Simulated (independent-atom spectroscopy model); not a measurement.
**Neutron scattering length density of KCo₂As₂**

Material: KCo₂As₂, density 5.341 g/cm³ (from a DFT-relaxed cell). Calculated from tabulated bound coherent scattering lengths (real part) and cross sections, with absorption scaled as 1/v; nuclear scattering only.

Wavelength 4 Å.

```
Scattering length density                                : 2.29 × 10⁻⁶ Å⁻²
Critical q                                               : 0.0107 Å⁻¹
Absorption coefficient                                   : 1.99 cm⁻¹
Incoherent coefficient                                   : 0.105 cm⁻¹
N × coherent cross section (no crystal structure)        : 0.148 cm⁻¹
1/e length, absorption and incoherent                    : 4.77 mm
X-ray scattering length density at Cu Kα (rₑNΣf₁, Henke) : 39.2 × 10⁻⁶ Å⁻²
```
